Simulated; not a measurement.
A run. Input:

Input:
```yaml
crystal:
  lattice:
    - [3.3206958631, 0.0, 0.0]
    - [-1.6603479316, 2.8758069757, 0.0]
    - [0.0, 0.0, 15.2689546585]
  atoms:
    - { symbol: W, position: [0.3333333333, 0.6666666667, 0.25] }
    - { symbol: W, position: [0.6666666667, 0.3333333333, 0.75] }
    - { symbol: Se, position: [0.3333333333, 0.6666666667, 0.6400895195] }
    - { symbol: Se, position: [0.6666666667, 0.3333333333, 0.1400895195] }
    - { symbol: Se, position: [0.6666666667, 0.3333333333, 0.3599104805] }
    - { symbol: Se, position: [0.3333333333, 0.6666666667, 0.8599104805] }
kpoints:
  mp_grid: { grid: [10, 10, 2] }
  band_path:
    path:
      - [[0.0, 0.0, 0.0], [0.5, 0.0, 0.0], [0.3333333333, 0.3333333333, 0.0], [0.0, 0.0, 0.0], [0.0, 0.0, 0.5], [0.5, 0.0, 0.5], [0.3333333333, 0.3333333333, 0.5], [0.0, 0.0, 0.5]]  # Γ-M-K-Γ-A-L-H-A
      - [[0.5, 0.0, 0.5], [0.5, 0.0, 0.0]]  # L-M
      - [[0.3333333333, 0.3333333333, 0.5], [0.3333333333, 0.3333333333, 0.0]]  # H-K
      - [VBM, CBM]
    npoints: 12
basis: { xc_grid: 2 }
hamiltonian:
  xc: pbe
  pseudopotentials: { kind: paw }
scf:
  n_extra_bands: 12
  convergence: { dr2_threshold: 0.0000000001 }
  occupations: { method: fixed }
checkpoint: { write: static.run }
output:
  forces: true
  stress: true
  eigenvalues: true
  cutoff_correction: 700 eV
  dos:
    e_range: [-15.0, 12.0]
    de: 0.05
    nscf_kmesh: { grid: [15, 15, 3] }
    projected: { site_lists: { cell: [Se, W] } }
```

Output (shortened):

```
Pseudopotential: W, paw, valence charge 14
Pseudopotential: Se, paw, valence charge 16
Functional definition: PBE
Crystal: 6 atoms, lattice volume = 145.814 Å³
Basis set: ecut = 420 eV, 2871 PW (Γ), exchange–correlation on 48×48×216 points (8 copies of the dense FFT grid, shifted against one another)
Bands: 58, of which v1, the nominal top of the filled ones, is band 46 counted from 1 (45 counted from 0)
Symmetry: 24 space group operations
Space group: P63/mmc (ITA 194), of the structure as read, at distance tolerance 5.3e-5 Å
k-points: 28 of 200
SCF iter   1: F=—  HF=-42649.320938 eV  |F-HF|=—  |Δ(HF+E_count)|=         —  Δρ=4.45e-3  dr2=2.91e-2  ethr=1.77e-3  ⟨swp⟩=5.0  Hψ=5189  notcnv=0  defer=252
preconditioner: auto → Resta (q_TF=auto, 2.527 Å⁻¹)
SCF iter   2: F=—  HF=-42649.326554 eV  |F-HF|=—  |Δ(HF+E_count)|=   5.62e-3  Δρ=2.53e-3  dr2=5.13e-3  ethr=3.16e-5  ⟨swp⟩=2.0  Hψ=2365  notcnv=0  defer=275
SCF iter   3: F=—  HF=-42649.329648 eV  |F-HF|=—  |Δ(HF+E_count)|=   3.09e-3  Δρ=1.09e-3  dr2=2.17e-3  ethr=5.57e-6  ⟨swp⟩=2.0  Hψ=1964  notcnv=0  defer=278
SCF iter   4: F=—  HF=-42649.330197 eV  |F-HF|=—  |Δ(HF+E_count)|=   5.50e-4  Δρ=1.81e-4  dr2=1.03e-4  ethr=2.36e-6  ⟨swp⟩=2.0  Hψ=1934  notcnv=0  defer=278
SCF iter   5: F=—  HF=-42649.330210 eV  |F-HF|=—  |Δ(HF+E_count)|=   1.27e-5  Δρ=7.99e-5  dr2=2.25e-5  ethr=1.12e-7  ⟨swp⟩=2.0  Hψ=2716  notcnv=0  defer=158
SCF iter   6: F=—  HF=-42649.330185 eV  |F-HF|=—  |Δ(HF+E_count)|=   2.51e-5  Δρ=3.87e-5  dr2=3.24e-6  ethr=2.45e-8  ⟨swp⟩=2.0  Hψ=2704  notcnv=0  defer=147
SCF iter   7: F=—  HF=-42649.330179 eV  |F-HF|=—  |Δ(HF+E_count)|=   6.48e-6  Δρ=7.86e-6  dr2=1.09e-7  ethr=3.52e-9  ⟨swp⟩=2.2  Hψ=1998  notcnv=0  defer=143
SCF iter   8: F=—  HF=-42649.330179 eV  |F-HF|=—  |Δ(HF+E_count)|=   2.52e-7  Δρ=2.44e-6  dr2=9.40e-9  ethr=1.18e-10  ⟨swp⟩=2.2  Hψ=2748  notcnv=0  defer=143
SCF iter  10: F=-42649.330179 eV  HF=-42649.330179 eV  |F-HF|=4.37e-11  |Δ(HF+E_count)|=   1.75e-9  Δρ=9.47e-8  dr2=1.59e-11  ethr=1.00e-12  ⟨swp⟩=13.2  Hψ=8308  notcnv=0
SCF 1 converged in 10 iterations: F = -42649.330179 eV  dr2 = 1.59e-11
NSCF: frozen V_eff on 28 k-points
NSCF: frozen V_eff on 28 k-points
NSCF: frozen V_eff on 28 k-points
NSCF: frozen V_eff on 28 k-points
NSCF: frozen V_eff on 8 k-points
NSCF: frozen V_eff on 10 k-points
NSCF: frozen V_eff on 18 k-points
NSCF: frozen V_eff on 9 k-points
NSCF: frozen V_eff on 24 k-points
NSCF: frozen V_eff on 3 k-points
NSCF: frozen V_eff on 7 k-points
NSCF: frozen V_eff on 5 k-points
NSCF: frozen V_eff on 13 k-points
NSCF: frozen V_eff on 124 k-points
NSCF: frozen V_eff on 54 k-points
SCF converged after 10 iterations
Free energy (F): -42649.330179 eV
Harris-Foulkes:  -42649.330179 eV  (|F-HF|=4.37e-11)
Internal energy: -42649.330179 eV  (E = F + TS)
E sigma→0 (E₀):  -42649.330179 eV
Estimated correction to a cutoff of 700 eV: -0.005255 eV
Fermi energy:    9.623603 eV
--- Per-component energies (eV) ---
  E_band       = -1951.018691
  E_kinetic    = 1375.187668
  E_local      = -15274.257747  (includes V_loc(G=0)·N_el)
  E_nonlocal   = -2379.728213
  E_hartree    = 7287.527624
  E_xc         = -951.251833
  E_vxc        = -871.085476  (∫ρ·V_xc dr)
  E_paw        = -24771.202941  (= ΣΔE_a)
  E_vpaw       = 623.812328  (= ΣTr[D̂ρ^β])
  E_aug_tail   = -0.002492  (compensation charges beyond the density's cutoff)
  E_ewald      = -7935.602245
  E_smearing   =  0.000000  (= −TS)
  E_closure    = 0.000000  (closes the sum)
  Σ components = -42649.330179   (vs F -42649.330179, Δ=0.00e0)
  [band-id]    e_kinetic+e_local+e_nonlocal+2·e_hartree+e_vxc+e_vpaw+e_augmentation_tail = -1951.018683   (vs E_band -1951.018691, Δ=7.72e-6)
--- Forces (eV/Å), atoms counted from 1 ---
  atom   1  W      0.00000000     0.00000000     0.00000000
  atom   2  W      0.00000000     0.00000000     0.00000000
  atom   3  Se     0.00000000     0.00000000    -0.00042870
  atom   4  Se     0.00000000     0.00000000    -0.00042870
  atom   5  Se     0.00000000     0.00000000     0.00042870
  atom   6  Se     0.00000000     0.00000000     0.00042870
  max |Σ_I F_I| component: 1.85e-17 eV/Å
--- Stress (GPa, compression-positive) ---
        0.005388       0.000000       0.000000
        0.000000       0.005388       0.000000
        0.000000       0.000000       0.001573
  P = ⅓ Tr σ = 0.0041 GPa (0.041 kbar)
--- Band table (eV; the first three rows and the last of 28) ---
  k-point 0: bands = ["-64.2943", "-64.2943", "-37.8169", "-37.8169", "-37.8169", "-37.8169", "-37.8164", "-37.8164", "-37.8164", "-37.8164", "-37.7846", "-37.7846", "-37.7846", "-37.7846", "-37.7835", "-37.7835", "-37.7835", "-37.7835", "-37.7714", …
  k-point 1: bands = ["-64.2943", "-64.2943", "-37.8169", "-37.8169", "-37.8169", "-37.8169", "-37.8164", "-37.8164", "-37.8164", "-37.8164", "-37.7846", "-37.7846", "-37.7846", "-37.7846", "-37.7835", "-37.7835", "-37.7835", "-37.7835", "-37.7714", …
  k-point 2: bands = ["-64.2935", "-64.2935", "-37.8168", "-37.8168", "-37.8165", "-37.8165", "-37.8165", "-37.8165", "-37.8160", "-37.8160", "-37.7847", "-37.7846", "-37.7846", "-37.7846", "-37.7837", "-37.7837", "-37.7835", "-37.7835", "-37.7712", …
  k-point 27: bands = ["-64.2845", "-64.2845", "-37.8155", "-37.8155", "-37.8146", "-37.8146", "-37.8138", "-37.8138", "-37.8138", "-37.8138", "-37.7862", "-37.7862", "-37.7855", "-37.7855", "-37.7845", "-37.7845", "-37.7845", "-37.7845", "-37.7695", …
```

Cost: around 70 core-seconds (rough) on shared cores.

Space group P6_3/mmc. The cell was relaxed with PBE under the symmetry of its start. The run is not spin-polarised. The volume lies over 15 % above that of the usual cell of this phase: another minimum, or an error of the functional. A crystal of weakly bound layers computed without a dispersion correction: the cell and the soft elastic constants depend strongly on that. Spin–orbit coupling is left out wherever it is not named.

Potentials: the later of the program's two PAW sets.

The program is a plane-wave DFT code.
